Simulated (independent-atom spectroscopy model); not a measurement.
# Microprobe k-ratios of CuHgSeBr

Material: CuHgSeBr, density 6.901 g/cm³ (from a cell in the Crystallography Open Database). Simulated microprobe data: single-scattering Monte Carlo (8000 tracks, Dirac elastic cross sections, Joy-Luo stopping), k-ratios against notional pure-element standards, absorption on the way out, no fluorescence or Coster-Kronig feeding. H to Be give no line.

Beam 20 keV at normal incidence, take-off angle 52.5°.

```csv
line,mass share (%),k-ratio,k / mass fraction,escaping fraction,mean depth (nm)
Cu Kα,15.0,0.165,1.10,0.96,320
Hg Mα,47.4,0.351,0.74,0.59,410
Se Lα,18.7,0.130,0.70,0.47,430
Br Lα,18.9,0.117,0.62,0.42,430
```

Run: 0.87 s of CPU time on 1 thread of Intel(R) Xeon(R) Processor @ 2.60GHz (shared host), peak memory 0.87 GiB. The time includes the standards where they had not yet been cached.
